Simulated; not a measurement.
ScAg (CsCl type, Pm-3m), DFT-PBEsol with PAW potentials, all energies at zero smearing, with the estimated change up to a 700 eV cutoff added, with one set of potentials and settings (totals compare only within such a set). Cell of 2 atoms (1 Sc, 1 Ag): -9634.296 eV.

| element | reference phase | E (eV/atom) |
|---|---|---|
| Sc | P6_3/mmc, 2 atoms in the cell | -2111.3717 |
| Ag | P6_3/mmc, 4 atoms in the cell | -7522.3024 |

Formation energy per atom, worked out: (-9634.296 − 1×(-2111.3717) − 1×(-7522.3024))/2 = -0.311 eV/atom (-30 kJ per mol of atoms), at 0 K, without zero-point energy or fitted corrections.

A made-up cell: these elements were put on the sites of a structure type; the Crystallography Open Database files this formula in space group No. 221, but the cells were not matched. Whether it is the stable phase at ambient conditions was not checked. The cell was relaxed with PBEsol under the symmetry of its start; of distortions, only those at the zone centre were tested. The run is not spin-polarised. The references are the lowest solids computed at this level, not always the standard phases.

Potentials: the earlier of the program's two PAW sets. The files were generated under PBE; for other functionals the program regenerates the frozen cores, and for LDA and PBEsol the local potential too.
